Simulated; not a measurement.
# K2PtCl4, settings compared

The input file (plane waves):

```yaml
crystal:
  lattice:
    - [7.093611, 0.0, 0.0]
    - [0.0, 7.093611, 0.0]
    - [0.0, 0.0, 4.191218]
  atoms:
    - { symbol: K, position: [0.0, 0.5, 0.5] }
    - { symbol: K, position: [0.5, 0.0, 0.5] }
    - { symbol: Pt, position: [0.0, 0.0, 0.0] }
    - { symbol: Cl, position: [0.235, 0.235, 0.0] }
    - { symbol: Cl, position: [0.765, 0.235, 0.0] }
    - { symbol: Cl, position: [0.765, 0.765, 0.0] }
    - { symbol: Cl, position: [0.235, 0.765, 0.0] }
  symmetry: { tolerance: 0.0003 }
kpoints:
  mp_grid: { grid: [3, 3, 4], shift: [0, 0, 0] }
magnetization:
  spin_polarized: false
scf:
  occupations: { method: fermi_dirac }
hamiltonian:
  pseudopotentials: { kind: paw }
  xc: pbe
basis:
  ecutwfc: 420
output:
  forces: true
  stress: true
  eigenvalues: true
```

Run with:

```bash
dft run input.yaml --threads 1 --pin off --max-ram 2560MiB --backend cpu --events-out ev --progress --plain --runs-dir out
```

Origin of the cell: a database entry, scaled a little.

The smearing width isn't typed, so it takes its default of 0.1 eV.

Output of this run (shortened):

```
Pseudopotentials: kind: paw
Pseudopotential: K, paw, valence charge 9, recommended cutoff 420 eV (normal), K.paw
Pseudopotential: Pt, paw, valence charge 18, recommended cutoff 420 eV (normal), Pt.paw
Pseudopotential: Cl, paw, valence charge 7, recommended cutoff 420 eV (normal), Cl.paw
Functional definition: PBE
  exchange = pbe_x(kappa = kappa, mu = beta*pi^2/3)
  correlation = pbe_c(beta = beta)
Crystal: 7 atoms, lattice volume = 210.899 Å³
Basis set: ecut = 420 eV, 4107 PW (Γ), exchange–correlation on 96×96×60 points (8 copies of the dense FFT grid, shifted against one another)
Bands: 39, of which v1, the nominal top of the filled ones, is band 32 counted from 1 (31 counted from 0)
Symmetry: 16 space group operations
Space group: P4/mmm (ITA 123), of the structure as read, at distance tolerance 1.8e-3 Å
[… 7 lines left out …]
Initial density: superposition of atomic densities (neutral atoms: chi_scale 0, normalization atom), corrected by the library's trained network
Functional: x = pbe(κ = 0.804, μ = 0.219515), c = pbe(β = 0.066725)
SCF iter   1: F=—  HF=-19926.037867 eV  Δρ=7.94e-4  dr2=8.30e-4  defer=3
SCF iter   2: F=—  HF=-19926.040520 eV  Δρ=4.93e-4  dr2=2.39e-4  defer=5
SCF iter   3: F=—  HF=-19926.040704 eV  Δρ=2.48e-4  dr2=4.99e-5
SCF iter   4: F=—  HF=-19926.040836 eV  Δρ=4.17e-5  dr2=3.51e-6
SCF iter   5: F=—  HF=-19926.040838 eV  Δρ=1.97e-5  dr2=9.07e-7
SCF iter   6: F=-19926.040839 eV  HF=-19926.040839 eV  Δρ=4.79e-6  dr2=8.43e-8
SCF 1 converged in 6 iterations: F = -19926.040839 eV  dr2 = 8.43e-8
SCF converged after 6 iterations
Free energy (F): -19926.040839 eV
Harris-Foulkes:  -19926.040839 eV  (|F-HF|=3.85e-8)
Internal energy: -19926.040656 eV  (E = F + TS)
E sigma→0 (E₀):  -19926.040747 eV
Entropy (-TS):   -0.000183 eV (-0.026 meV/atom)
Fermi energy:    3.971626 eV
--- Per-component energies (eV) ---
  E_band       = -761.602927
  E_kinetic    = 1789.385469
  E_local      = -6290.057092  (includes V_loc(G=0)·N_el)
  E_nonlocal   = 340.025702
  E_hartree    = 2426.119517
  E_xc         = -959.744716
  E_vxc        = -1119.330953  (∫ρ·V_xc dr)
  E_paw        = -13655.045718  (= ΣΔE_a)
  E_vpaw       = -333.862338  (= ΣTr[D̂ρ^β])
  E_aug_tail   = 0.000546  (compensation charges beyond the density's cutoff)
  E_ewald      = -3576.724364
  E_smearing   = -0.000183  (= −TS)
  Σ components = -19926.040839   (vs F -19926.040839, Δ=0.00e0)
--- Forces (eV/Å), atoms counted from 1 ---
  atom   1  K      0.000000     0.000000     0.000000
  atom   2  K      0.000000    -0.000000     0.000000
  atom   3  Pt     0.000000     0.000000     0.000000
  atom   4  Cl    -0.281686    -0.281686     0.000000
  atom   5  Cl     0.281686    -0.281686     0.000000
  atom   6  Cl     0.281686     0.281686     0.000000
  atom   7  Cl    -0.281686     0.281686     0.000000
  max |Σ_I F_I| component: 0.00e0 eV/Å
--- Stress (GPa, compression-positive) ---
       -1.030780       0.000000       0.000000
        0.000000      -1.030780       0.000000
        0.000000       0.000000       0.452848
  P = ⅓ Tr σ = -0.5362 GPa (-5.362 kbar)
```

The same input was run again with these changes:

1. `basis.xc_grid` default → 3; `basis.ecutwfc` 420 → "200 eV"; typed moments: none
2. `scf.eigensolver.kind` default → davidson; `scf.n_extra_bands` default → 16; `scf.mixing.algorithm` default → msr1; `scf.mixing.beta` default → 0.3
3. `hamiltonian.xc` pbe → pbesol; `basis.ecutwfc` 420 → "800 eV"; `kpoints.mp_grid.grid` [3, 3, 4] → [4, 4, 6]
4. `scf.mixing.preconditioner` default → none; `scf.occupations.method` fermi_dirac → methfessel_paxton; `scf.occupations.width` default → 0.005

```json
{"run": "base", "end": "converged", "SCF iterations": "6", "P (GPa)": "-0.54", "max force component (eV/Å)": "0.282", "moment (μB)": "–", "ΔE(σ→0) (meV/atom)": "0"}
{"run": "1", "end": "converged", "SCF iterations": "8", "P (GPa)": "-1.09", "max force component (eV/Å)": "0.462", "moment (μB)": "–", "ΔE(σ→0) (meV/atom)": "1966.19"}
{"run": "2", "end": "converged", "SCF iterations": "6", "P (GPa)": "-0.54", "max force component (eV/Å)": "0.282", "moment (μB)": "–", "ΔE(σ→0) (meV/atom)": "0.00"}
{"run": "3", "end": "converged", "SCF iterations": "7", "P (GPa)": "-2.32", "max force component (eV/Å)": "0.523", "moment (μB)": "–", "ΔE(σ→0) (meV/atom)": "–"}
{"run": "4", "end": "converged", "SCF iterations": "7", "P (GPa)": "-0.54", "max force component (eV/Å)": "0.282", "moment (μB)": "–", "ΔE(σ→0) (meV/atom)": "-0.01"}
```

Energies are compared only where functional, datasets, charge and starting cell are the same.

Not properties of the system: run 1 (too coarse or loose: `basis.ecutwfc` = "200 eV").

Caveats of the base run: no spin-orbit coupling, though heavy elements are present.

Run 1: the cutoff lies below the datasets' advice; the exchange-correlation potential is rough where the density is thin.
Run 4: the exchange-correlation potential is rough where the density is thin.

The base run ran for 5.5 s on 1 thread of Intel(R) Xeon(R) Platinum 8375C CPU @ 2.90GHz (Ice Lake), with other jobs on the host, peak memory 0.49 GiB, from the program's own first density.
